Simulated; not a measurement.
Na$_{2}$S (anti-fluorite, space group No. 225) at seven volumes, PBE in a plane-wave PAW code, scaled uniformly. One row is withheld.

| V (Å³/atom) | P (GPa) | gap on the k-mesh (eV) |
|---|---|---|
| 21.486 | ? | ? |
| 22.195 | 1.99 | 2.65 |
| 22.903 | 0.92 | 2.55 |
| 23.611 | 0.00 | 2.45 |
| 24.320 | -0.78 | 2.35 |
| 25.028 | -1.45 | 2.26 |
| 25.736 | -2.01 | 2.18 |

Task: Fit the shown pressures and predict the withheld one.

Result: P = (3/2)B₀(x^(7/2) − x^(5/2))[1 + (3/4)(B′ − 4)(x − 1)] with x = (V₀/V)^(2/3). Least squares on the six rows gives V₀ = 23.612 Å³/atom, B₀ = 28.1 GPa, B′ = 4.33. At V = 21.486, x = 1.0649 and P = 3.25 GPa. The run itself gave 3.25 GPa.

Task: Do the same for the gap.

Result: A parabola in y = ln(V/V₀) gives E_g = 2.45 + (-3.2)y + (1)y² eV; at y = -0.0944 that is 2.76 eV. The run gave 2.77 eV.

Space group Fm-3m (anti-fluorite). Symmetry was held in the PBE relaxation.

Potentials: the later of the program's two PAW sets.
